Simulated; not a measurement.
hypothetical Pt (diamond)

```
CELL_PARAMETERS angstrom
      0.00000     5.68825     5.68825
      2.84413     0.00000     2.84413
      2.84413     2.84413     0.00000
ATOMIC_POSITIONS crystal
  Pt 0.12500 0.25000 0.25000
  Pt 0.62500 0.25000 0.25000
  Pt 0.00000 0.00000 0.00000
  Pt 0.50000 0.00000 0.00000
```

A phonon eigenvector at L = (0.5, 0.0, 0.0) is frozen into this cell: atom i moves by Q times the vector below, so Q is the largest atomic displacement, in Å. The cell is held. It is one choice among 2 degenerate patterns. (q is in reciprocal vectors of the primitive cell; the cell shown is doubled to hold the pattern.)

| atom | x | y | z |
|---|---|---|---|
| Pt1 | 0.285 | -0.520 | 0.805 |
| Pt2 | -0.285 | 0.520 | -0.805 |
| Pt3 | 0.285 | -0.520 | 0.805 |
| Pt4 | -0.285 | 0.520 | -0.805 |

The numbers are results of PBEsol (plane waves to 420 eV, PAW, scalar-relativistic), not measurements. k mesh 7×14×14 (Γ-centred), Fermi-Dirac smearing 0.05 eV. E stands for the smeared free energy. With partly filled bands, energies and forces of such displacements shift with the k mesh and the smearing. Pt is run without spin polarisation. Pt was placed on the diamond prototype; in this space group it isn't among the measured cells at hand, so it is a hypothetical phase, unless it forms under other conditions; the measured ambient cells at hand have space group No. 225. Pt was relaxed with its symmetry unable to fall. Spin-orbit coupling is left out, though Pt is heavy. The zero of ΔE is the undisplaced structure. The last digit holds for this mesh only.

| Q (Å) | ΔE (meV/cell) |
|---|---|
| -0.660 | 29.3 |
| -0.550 | -50.0 |
| -0.440 | withheld |
| -0.330 | -85.5 |
| -0.220 | -52.5 |
| -0.110 | -15.2 |
| 0.000 | 0.0 |
| 0.110 | -15.2 |
| 0.220 | -52.5 |
| 0.330 | -85.5 |
| 0.440 | withheld |
| 0.550 | -50.0 |
| 0.660 | 29.3 |

**Question.** Fit an even polynomial form (powers 2, 4, 6) to the given rows and predict ΔE at Q = 0.440.

**Answer.** Least squares on the 11 given rows: ΔE = (-1298)·Q² + (5140)·Q⁴ + (-4605)·Q⁶, in meV/cell with Q in Å; root-mean-square residual 0.64 meV/cell. At 0.440 the fit gives -92.1 meV/cell; the calculation gives -89.1 meV/cell, so the interpolation is off by -3.0 (-3.4 %). The quadratic term alone would give -251.3 meV/cell: it is negative, as the undisplaced cell is unstable along this move.

(For displaced atoms, the force is minus the slope of the energy, and its curvature is a force constant, which sets phonon frequencies.)
